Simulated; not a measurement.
Geometry optimisation: input, command and trajectory.

```yaml
crystal:
  lattice:
    - [0.0, 2.7696409569, 2.7696409569]
    - [2.7696409569, 0.0, 2.7696409569]
    - [2.7696409569, 2.7696409569, 0.0]
  atoms:
    - { symbol: Be, position: [0.5, 0.5, 0.5] }
    - { symbol: Be, position: [0.25, 0.25, 0.25] }
    - { symbol: Be, position: [0.75, 0.75, 0.75] }
    - { symbol: Pd, position: [0.0, 0.0, 0.0] }
basis:
  ecutwfc: 420
kpoints:
  mp_grid: { grid: [6, 6, 6] }
hamiltonian:
  xc: pbe
scf:
  occupations: { method: gaussian, width: 0.1 }
  lower_state_search: "off"
output:
  forces: true
  stress: true
  eigenvalues: true
relax:
  adjacent_minimum: "off"
  f_tol: 0.04
  max_steps: 70
  cell: { stress_tol: 0.4 }
```

```bash
dft run input.yaml --threads 1 --pin off --max-ram 2560MiB --backend cpu --events-out ev --progress --plain --runs-dir out
```

Level of theory: DFT PBE, scalar-relativistic, plane waves, PAW.

Of 4 frames 4 are shown, positions in Å and forces in eV/Å; the SCF threshold varies from step to step. Steps run on the plane waves of an earlier cell, with a Pulay correction in the pressure. The basis is chosen afresh for the last frame, the zero of the energies, and at times for earlier ones too; energy and pressure step there, also at an unchanged geometry.

```xyz
4
Lattice="0.0000 2.7696 2.7696 2.7696 0.0000 2.7696 2.7696 2.7696 0.0000" Properties=species:S:1:pos:R:3:forces:R:3 pbc="T T T" step=1 free_energy_over_end_meV_per_atom=17.63 pressure_GPa=-8.19
Be    2.7696    2.7696    2.7696    0.0000    0.0000    0.0000
Be    1.3848    1.3848    1.3848    0.0000    0.0000    0.0000
Be    4.1545    4.1545    4.1545    0.0000    0.0000    0.0000
Pd    0.0000    0.0000    0.0000    0.0000    0.0000    0.0000
4
Lattice="0.0000 2.7085 2.7085 2.7085 0.0000 2.7085 2.7085 2.7085 0.0000" Properties=species:S:1:pos:R:3:forces:R:3 pbc="T T T" step=2 free_energy_over_end_meV_per_atom=-0.16 pressure_GPa=0.50
Be    2.7085    2.7085    2.7085    0.0000    0.0000    0.0000
Be    1.3542    1.3542    1.3542    0.0000    0.0000    0.0000
Be    4.0627    4.0627    4.0627    0.0000    0.0000    0.0000
Pd    0.0000    0.0000    0.0000    0.0000    0.0000    0.0000
4
Lattice="0.0000 2.7119 2.7119 2.7119 0.0000 2.7119 2.7119 2.7119 0.0000" Properties=species:S:1:pos:R:3:forces:R:3 pbc="T T T" step=3 free_energy_over_end_meV_per_atom=-0.20 pressure_GPa=-0.05
Be    2.7119    2.7119    2.7119    0.0000    0.0000    0.0000
Be    1.3559    1.3559    1.3559    0.0000    0.0000    0.0000
Be    4.0678    4.0678    4.0678    0.0000    0.0000    0.0000
Pd    0.0000    0.0000    0.0000    0.0000    0.0000    0.0000
4
Lattice="0.0000 2.7119 2.7119 2.7119 0.0000 2.7119 2.7119 2.7119 0.0000" Properties=species:S:1:pos:R:3:forces:R:3 pbc="T T T" step=4 free_energy_over_end_meV_per_atom=0.00 pressure_GPa=-0.05
Be    2.7119    2.7119    2.7119    0.0000    0.0000    0.0000
Be    1.3559    1.3559    1.3559    0.0000    0.0000    0.0000
Be    4.0678    4.0678    4.0678    0.0000    0.0000    0.0000
Pd    0.0000    0.0000    0.0000    0.0000    0.0000    0.0000
```

The start puts this composition into another compound's structure type, which needn't suit it. At the end the space group is Fm-3m (tolerance 0.05 Å).

The run took 3.1 s on 1 thread of Arm Neoverse V2, with other jobs on the host, peak memory 0.29 GiB.

The k mesh is coarse.